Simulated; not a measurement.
PtC:
```
CELL_PARAMETERS angstrom
      2.98081     0.00000     0.00000
     -1.49041     2.58146     0.00000
      0.00000     0.00000     2.84715
ATOMIC_POSITIONS crystal
  Pt 0.00000 0.00000 0.00000
  C  0.33333 0.66667 0.50000
```

Relaxed with PBEsol. Special points in fractions of this cell's reciprocal vectors: Γ (0.000, 0.000, 0.000); M (0.500, 0.000, 0.000); K (0.333, 0.333, 0.000); A (0.000, 0.000, 0.500); L (0.500, 0.000, 0.500); H (0.333, 0.333, 0.500).

List the band energies nearest the Fermi level at these points for plane-wave PAW PBEsol with spin–orbit coupling.

In eV from the Fermi level; about four levels below and three above (degenerate sets whole), none deeper than 8.9 eV; points with the same levels are listed once.

```json
[
 {"k": "Γ", "below": "-2.28 -2.28 -1.14 -1.14", "above": "2.33 2.33 2.53 2.53"},
 {"k": "M", "below": "-1.08 -1.08 -0.46 -0.46", "above": "3.36 3.36 7.34 7.34"},
 {"k": "K", "below": "-2.19 -2.06 -1.89 -0.98", "above": "4.13 4.43 10.72"},
 {"k": "A", "below": "-3.93 -3.93 -1.14 -1.14", "above": "1.82 1.82 1.94 1.94"},
 {"k": "L", "below": "-1.89 -1.89 -1.17 -1.17", "above": "1.70 1.70 4.04 4.04"},
 {"k": "H", "below": "-3.66 -3.46 -1.84 -1.62", "above": "0.46 0.78 1.22"}
]
```

Space group P-6m2. The start of the workflow was typed in or built on a structure type; neither database checked (COD, Materials Project) lists it. Its standing as an ambient phase is unchecked. The PBEsol relaxation kept the symmetry of its start. At this level the phase is dynamically unstable (imaginary phonons). No spin polarisation was allowed. Its formation energy is positive at this level, so the cell may be metastable or incomplete.

Potentials: the earlier of the program's two PAW sets. The files were generated under PBE; for other functionals the program regenerates the frozen cores, and for LDA and PBEsol the local potential too.
